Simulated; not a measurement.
Two states of FeSb

```yaml
crystal:
  lattice:
    - [5.54965, 2.77483, 2.77483]
    - [2.77483, 5.54965, 2.77483]
    - [2.77483, 2.77483, 5.54965]
  atoms:
    - { symbol: Fe, position: [0.00000, 0.00000, 0.00000] }
    - { symbol: Fe, position: [0.50000, 0.50000, 0.50000] }
    - { symbol: Sb, position: [0.25000, 0.25000, 0.25000] }
    - { symbol: Sb, position: [0.75000, 0.75000, 0.75000] }
```

The numbers come from plane-wave PAW DFT: r2SCAN, 500 eV, 6×6×6 Γ-centred k points, gaussian occupations (width 0.0246 eV). Nothing was relaxed.

State A: Fe1 up, Fe2 up (collinear spin). State B: Fe1 up, Fe2 down (collinear spin).

Question: Compare the two self-consistent states.

Answer: State B is lower by 13.6 meV an atom at zero smearing.

```
state  free energy (meV/atom)  largest moment in a small sphere (μB)  net moment (μB/cell)  gap on mesh (eV)  pressure (GPa)  largest force (eV/Å)
    A                    13.6                                   3.09                  5.98             metal            -3.3                  0.03
    B                     0.0                                   3.27                  0.00             metal            -0.1                  0.00
```

Origin: a known structure type with other elements, at an estimated volume, so it need not be a known compound. Caveats: the k mesh is coarse if the cell is a metal.

Cost: of two timed runs behind this (inputs of 4 atoms), the shorter took 2.3 min of wall time and the longer 7.9 min, on one thread (processor not recorded). The program was a development build.
